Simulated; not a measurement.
Molecular dynamics on a 1×1×1 supercell (4 atoms) of SnGeSe2 (ordering on rocksalt), relaxed with r2SCAN. Forces come from PBEsol in a PAW code: a Langevin thermostat at fixed volume, 1700 K, steps of 2 fs. Spin polarisation is off, nuclei are classical, and the run is far too short for thermal averages. The structure comes from a prototype and may be hypothetical.

```yaml
crystal:
  lattice:
    - [2.0534186172, 1.1855417914, 6.7341196005]
    - [-2.0534186172, 1.1855417914, 6.7341196005]
    - [0.0, -2.3710835828, 6.7341196005]
  atoms:
    - { symbol: Ge, position: [1.0, 0.0, 0.0] }
    - { symbol: Sn, position: [0.5, 0.5, 0.5] }
    - { symbol: Se, position: [0.2556604464, 0.2556604464, 0.2556604464] }
    - { symbol: Se, position: [0.7443395536, 0.7443395536, 0.7443395536] }
kpoints:
  mp_grid: { grid: [4, 4, 4] }
hamiltonian:
  xc: pbesol
scf:
  occupations: { method: fermi_dirac, width: 0.146 }
md:
  ensemble: nvt_langevin
  temperature: 1700
  timestep: 2.0
  n_steps: 30
  initial_velocities: maxwell_boltzmann
  seed: 6074
```

Command: `dft run input.yaml --threads 4 --pin off --max-ram 3686MiB --backend cpu --events-out ev --progress --plain --runs-dir out`. Wall time 76 s on 4 threads of Arm Neoverse V1 (shared host); peak host memory 0.51 GiB.

| step | t (fs) | T (K) | free energy F from step 0 (meV/atom) | kinetic energy (meV/atom) | largest force (eV/Å) |
| --- | --- | --- | --- | --- | --- |
| 0 | 0 | 1275 | 0.0 | 164.8 | 0.03 |
| 1 | 2 | 1323 | 0.2 | 171.1 | 0.07 |
| 2 | 4 | 1347 | 0.9 | 174.1 | 0.12 |
| 3 | 6 | 1476 | 2.1 | 190.8 | 0.19 |
| 4 | 8 | 1643 | 3.8 | 212.3 | 0.25 |
| 5 | 10 | 1506 | 6.1 | 194.6 | 0.32 |
| 6 | 12 | 1653 | 9.1 | 213.7 | 0.38 |
| 7 | 14 | 1528 | 13.0 | 197.5 | 0.44 |
| 8 | 16 | 1427 | 17.9 | 184.4 | 0.51 |
| 9 | 18 | 1306 | 23.6 | 168.8 | 0.61 |
| 10 | 20 | 1040 | 29.6 | 134.4 | 0.70 |
| 11 | 22 | 1035 | 36.0 | 133.8 | 0.79 |
| 12 | 24 | 1081 | 43.0 | 139.7 | 0.89 |
| 13 | 26 | 978 | 50.9 | 126.4 | 1.00 |
| 14 | 28 | 964 | 59.6 | 124.6 | 1.12 |
| 15 | 30 | 880 | 69.0 | 113.8 | 1.23 |
| 16 | 32 | 850 | 78.7 | 109.9 | 1.35 |
| 17 | 34 | 939 | 89.0 | 121.4 | 1.46 |
| 18 | 36 | 869 | 99.4 | 112.3 | 1.58 |
| 19 | 38 | 778 | 108.9 | 100.6 | 1.69 |
| 20 | 40 | 581 | 117.3 | 75.0 | 1.78 |
| 21 | 42 | 846 | 124.6 | 109.4 | 1.85 |
| 22 | 44 | 972 | 130.1 | 125.6 | 1.89 |
| 23 | 46 | 759 | 133.4 | 98.1 | 1.91 |
| 24 | 48 | 649 | 135.4 | 83.9 | 1.92 |
| 25 | 50 | 672 | 137.5 | 86.8 | 1.94 |
| 26 | 52 | 709 | 140.6 | 91.6 | 1.97 |
| 27 | 54 | 522 | 144.0 | 67.5 | 2.02 |
| 28 | 56 | 386 | 146.4 | 49.8 | 2.07 |
| 29 | 58 | 293 | 147.5 | 37.8 | 2.10 |
| 30 | 60 | 269 | 147.4 | 34.7 | 2.13 |

The temperature goes from 1275 K to 269 K in 60 fs. The thermostat hasn't had time to restore it. The atoms start on their lattice sites with kinetic energy alone, so much of it first passes into potential energy. The first value is 3/4 of the setting, since velocities are drawn without the motion of the centre of mass and T is counted over all atoms. By the last step the atoms have moved 0.25 Å in the root mean square, the drift of the whole cell taken out, 0.30 Å at most.

Positions (Å) and forces (eV/Å) at step 30:
```
Ge   2.024   1.398   6.975     0.863  -0.794  -1.777
Sn  -0.181  -0.141  10.023     0.532   0.750   1.599
Se  -0.023   0.080   5.088     0.580  -0.420  -0.168
Se   0.281  -0.026  14.947    -1.975   0.464   0.346
```
